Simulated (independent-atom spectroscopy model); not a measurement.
# Mg₂SiS₄: microprobe k-ratios

Material: Mg₂SiS₄, density 2.432 g/cm³ (from a DFT-relaxed cell). k-ratios are calculated against notional pure-element standards by Monte Carlo with 8000 tracks; absorption is included, secondary fluorescence is not, and H to Be give no line.

Beam 10 keV at normal incidence, take-off angle 52.5°.

```tsv
line	mass share (%)	k-ratio	k / mass fraction	escaping fraction	mean depth (nm)
Mg Kα	23.7	0.229	0.97	0.89	360
Si Kα	13.7	0.127	0.93	0.90	350
S Kα	62.6	0.588	0.94	0.93	330
```

Run: 0.43 s of CPU time on 1 thread of Intel(R) Xeon(R) Processor @ 2.60GHz (shared host), peak memory 0.87 GiB. The time includes the standards where they had not yet been cached.
